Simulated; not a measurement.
Task: P (simple cubic, Pm-3m) is relaxed with DFT-r²SCAN with PAW potentials. What lattice parameters of the conventional cell result?

Result: a = 2.433 Å.

Task: Is it a metal or does it have a gap at this level?

Result: No gap at this level.

This is a known high-pressure phase of the composition, computed here at zero pressure and temperature. Symmetry was held in the r²SCAN relaxation; phonons on a q-mesh show no instability.

Potentials: the later of the program's two PAW sets.
